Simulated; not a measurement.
# Formation energy of CuPt-type PaTe

Level of theory: DFT, LDA, scalar-relativistic, collinear spin; plane waves to 420 eV with PAW datasets, Γ-centred 10×10×10 mesh, 0.05 eV Gaussian smearing. The datasets are the program's generated set soft_2.

This is a trial structure: such lanthanide and actinide compounds mostly take the rock-salt structure.

It takes space group R-3m (No. 166, trigonal). Conventional cell: a = 3.933 Å, b = 3.933 Å, c = 12.005 Å, α = 90.00°, β = 90.00°, γ = 120.00°. Pa (site symmetry -3m) is surrounded by 6 Te at 3.03 Å. Around Te (site symmetry -3m) lie 6 Pa at 3.03 Å. (Neighbours are counted to 15 % beyond the shortest distance.)

The elements were computed in their standard states with the same datasets, cutoff and functional (metals past bismuth relaxed, though not below 94.5 % of their measured volumes, the rest of the way estimated from pressure and bulk modulus). Total energies depend on the potentials used, so only differences within one code and one set of settings carry meaning.

Energy of the relaxed cell (2 atoms, smearing extrapolated to zero): -20107.231 eV. Elements, in eV/atom: Pa -13278.857, Te -6827.198.

**Question.** What is the formation energy?

**Answer.** [-20107.231 − (1 × -13278.857 + 1 × -6827.198)] / 2 = -0.59 eV/atom, or -57 kJ per mole of atoms.

The value is for 0 K, without zero-point energy. A negative value shows stability against the elements alone, not against other compounds or structures.

The calculation's cell holds 29 valence electrons, an odd number. Without magnetic order each band takes two, so one stays part-filled and the crystal must be a metal. (Only strong correlation, outside this picture, could make a Mott insulator of it.)

These numbers lack spin–orbit coupling. The run wasn't fully tested for a lower electronic state. The starting moments died out; a magnetic state reached from other starts isn't excluded.

Run times: 5 of the runs behind this (inputs of 2 atoms) needed 16 to 30 s of wall time each (median 22 s), on 4 threads (processor not recorded). Launch command: `dft run input.yaml --threads 4 --pin off --max-ram 4096MiB --backend cpu --events-out ev --progress --plain --runs-dir out`. The program was a development build.
